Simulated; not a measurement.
Al$_{4}$C$_{3}$ (R-3m), relaxed with r²SCAN (plane waves, PAW): a = b = 3.337 Å, c = 24.948 Å, α = β = 90.00°, γ = 120.00°.

```
Quantity                         Result
-------------------------------  ------
gap (eV)                           1.71
ΔH_f (eV/atom)                    -0.22
B₀ by P(V) fit (GPa)                171
electron conductivity mass (mₑ)    0.35
```

### Question
The same phase is relaxed and computed with PBEsol in the same code. What are the cell and these values now?

### Answer
a = b = 3.3381 Å, c = 24.9794 Å, α = β = 90.00°, γ = 120.00°.

- gap (eV) = 1.25
- ΔH_f (eV/atom) = -0.09
- B₀ by P(V) fit (GPa) = 165
- electron conductivity mass (mₑ) = 0.34

Standing as an ambient phase not checked: Al4C3, R-3m (Al on 6c, Al on 6c, C on 6c, C on 3a). All cells were relaxed under the symmetry of their starts (and spin orders); stability against distortions was not tested throughout.

Potentials: the later of the program's two PAW sets.

The program is a plane-wave DFT code.

Formation energies count from the lowest solids of the elements computed at the same level, not from gases.
